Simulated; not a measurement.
CaIn2:
```cif
data_Ca2In4
_chemical_formula_sum 'Ca2 In4'
_space_group_name_H-M_alt 'P63/mmc'
_space_group_IT_number 194
_space_group_name_Hall '-P 6c 2c'
_cell_length_a 4.96334
_cell_length_b 4.96334
_cell_length_c 7.80578
_cell_angle_alpha 90.000
_cell_angle_beta 90.000
_cell_angle_gamma 120.000
loop_
_atom_site_label
_atom_site_type_symbol
_atom_site_symmetry_multiplicity
_atom_site_Wyckoff_symbol
_atom_site_fract_x
_atom_site_fract_y
_atom_site_fract_z
_atom_site_occupancy
Ca1 Ca 2 b 0.00000 0.00000 0.25000 1
In1 In 4 f 0.66667 0.33333 0.04803 1
```

Relaxed at zero pressure with DFT-PBE with PAW potentials.

**Question.** The volume is lowered by 9 % and shape and atoms relax at that volume. What pressure results, and how do the axes share the change?

**Answer.** 4.5 GPa; a -2.5 %, b -2.5 %, c -4.2 %; the energy rises by 32 meV/atom.

**Question.** Give the new structure.

**Answer.** 
Space group P6₃/mmc (No. 194); a = b = 4.837 Å, c = 7.479 Å, α = β = 90.00°, γ = 120.00°

```csv
atom,site,symmetry,x,y,z
Ca,2b,-6m2,0.0000,0.0000,0.2500
In,4f,3m.,0.6667,0.3333,0.0458
```

The phase is kept; no other phase was compared at this pressure.

Space group P6_3/mmc. The first step of the workflow began from a Materials Project structure, measured or hypothetical; the Crystallography Open Database copy checked does not list it. Whether it is the stable phase at ambient conditions was not checked. The PBE relaxation kept the symmetry of its start; of distortions, only those at the zone centre were tested. Axis ratios of metals converge slowly with the k-mesh, so a and c are less sure than the volume.

Potentials: the later of the program's two PAW sets.
